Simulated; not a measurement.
# Mg: one structure

A model phase of Mg is cubic.

Simulated powder pattern, Cu Kα, λ = 1.54184 Å (kinematic, ideal powder, no thermal factors, no anomalous dispersion; the 18 strongest lines at most, above 1 %, up to 2θ = 90°):

```tsv
2θ (°)	I/Imax (%)
22.50	100
37.16	78
43.88	48
53.57	13
58.82	19
66.99	25
71.66	13
79.18	7.4
83.59	13
```

Q: What lattice and cell parameters give these lines?

A: With 1/d² = (h² + k² + l²)/a², the values of sin²θ stand in the ratios 3 : 8 : 11 : 16 : 19 : 24 : 27 : 32 : 35. Centring F, a = 6.843 Å, b = 6.843 Å, c = 6.843 Å, α = 90.00°, β = 90.00°, γ = 90.00°. Lines: 22.50° (111), 37.16° (220), 43.88° (311), 53.57° (400), 58.82° (331), 66.99° (422), 71.66° (511)+(333), 79.18° (440), 83.59° (531). The structure behind the pattern has space group Fd-3m, origin choice 1 (No. 227); the lines alone need not fix it.

The structure was relaxed: r2SCAN, not spin-polarised, no dispersion term. These elements were put into this structure type; it need not be a real phase. Analysis: spglib and pymatgen, 0.01 Å.
